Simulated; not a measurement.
## Computed frozen-phonon scan: TaC (rock salt)

TaC (rock salt)

```xyz
4
Lattice="0.0000 4.4759 4.4759 2.2379 0.0000 2.2379 2.2379 2.2379 0.0000" Properties=species:S:1:pos:R:3 pbc="T T T"
C      0.0000     0.0000     0.0000
C      2.2379     4.4759     2.2379
Ta     2.2379     2.2379     2.2379
Ta     2.2379     4.4759     4.4759
```

A phonon eigenvector at L = (0.5, 0.0, 0.0) is frozen into this cell: atom i moves by Q times the vector below, so Q is the largest atomic displacement, in Å. The cell is held. (q is in reciprocal vectors of the primitive cell; the cell shown is doubled to hold the pattern.)

| atom | x | y | z |
|---|---|---|---|
| Ta3 | 0.577 | -0.577 | -0.577 |
| Ta4 | -0.577 | 0.577 | 0.577 |

Atoms not listed stay in place.

Level of theory: PBE (plane waves to 420 eV, PAW, scalar-relativistic). k mesh 9×18×18 (Γ-centred), Fermi-Dirac smearing 0.05 eV. Energies are smeared free energies. Stress and pressure are positive under compression. With partly filled bands, energies and forces of such displacements shift with the k mesh and the smearing. Spin-orbit coupling is left out, though Ta is heavy. TaC is run without spin polarisation. TaC was relaxed with its symmetry unable to fall. The PAW data are the program's earlier set. ΔE is measured from the undisplaced structure.

```csv
Q (Å),ΔE (meV/cell),P (GPa),−dE/dQ from forces (eV/Å)
-0.280,2111,22.9,17.887
-0.233,1360,15.6,14.249
-0.187,783,9.7,10.499
-0.140,379,5.2,6.862
-0.093,134,2.2,3.721
-0.047,23,0.5,1.189
0.000,0,0.0,0.000
0.047,23,0.5,-1.189
0.093,134,2.2,-3.721
0.140,379,5.2,-6.862
0.187,783,9.7,-10.499
0.233,1360,15.6,-14.249
0.280,2111,22.9,-17.887
```

Derived quantities:

Energy at Q = 0.280 Å: 2111 meV/cell
Space group of the distorted cell: R-3m (No. 166), lowered from Fm-3m
Symmetry of the curve: even: the same for both signs
Shape of the curve: a single well with its minimum at or next to zero displacement

The 13 points together took around 7 core-minutes (rough).

(For displaced atoms, the force is minus the slope of the energy, and its curvature is a force constant, which sets phonon frequencies.)
